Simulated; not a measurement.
An input:

Input:
```yaml
crystal:
  lattice:
    - [2.2392694143, -3.7977612111, 0.0]
    - [2.2392694143, 3.7977612111, 0.0]
    - [0.0, 0.0, 4.4858420921]
  atoms:
    - { symbol: Ga, position: [0.6559518531, 0.3440481469, 0.4166436946] }
    - { symbol: Ga, position: [0.3440481469, 0.6559518531, 0.5833563054] }
    - { symbol: Ga, position: [0.8440481469, 0.1559518531, 0.9166436946] }
    - { symbol: Ga, position: [0.1559518531, 0.8440481469, 0.0833563054] }
kpoints:
  mp_grid: { grid: [11, 11, 9] }
  band_path:
    path:
      - [[0.0, 0.0, 0.0], [-0.5, 0.5, 0.0], [-0.3369155327, 0.6630844673, 0.0]]  # Γ-Y-C_0
      - [[0.3369155327, 0.3369155327, 0.0], [0.0, 0.0, 0.0], [0.0, 0.0, 0.5], [0.3369155327, 0.3369155327, 0.5]]  # Σ_0-Γ-Z-A_0
      - [[-0.3369155327, 0.6630844673, 0.5], [-0.5, 0.5, 0.5], [-0.5, 0.5, 0.0]]  # E_0-T-Y
      - [[0.0, 0.0, 0.0], [0.0, 0.5, 0.0], [0.0, 0.5, 0.5], [0.0, 0.0, 0.5], [-0.5, 0.5, 0.5]]  # Γ-S-R-Z-T
    npoints: 10
basis: { xc_grid: 2 }
hamiltonian:
  xc: pbesol
  pseudopotentials: { kind: paw }
scf:
  n_extra_bands: 8
  convergence: { dr2_threshold: 0.0000000001 }
  occupations: { method: gaussian, width: 0.1 }
checkpoint: { write: metal.run }
output:
  forces: true
  stress: true
  eigenvalues: true
  cutoff_correction: 700 eV
  dos:
    e_range: [-15.0, 12.0]
    de: 0.05
    nscf_kmesh: { grid: [16, 16, 14] }
    projected: { site_lists: { cell: [Ga] } }
```

Task: How many symmetry operations and irreducible k-points will the run report?

Result: 8 operations, 180 of 1089 k-points.

Task: With a cutoff of 420 eV, how many plane waves at Γ?

Result: 1509.

It took about 50 core-seconds (a rough figure) on shared server cores.

Space group Cmce (α-Ga). The cell was relaxed with PBEsol under the symmetry of its start; of distortions, only those at the zone centre were tested.

Potentials: the later of the program's two PAW sets.

The program is a plane-wave DFT code.
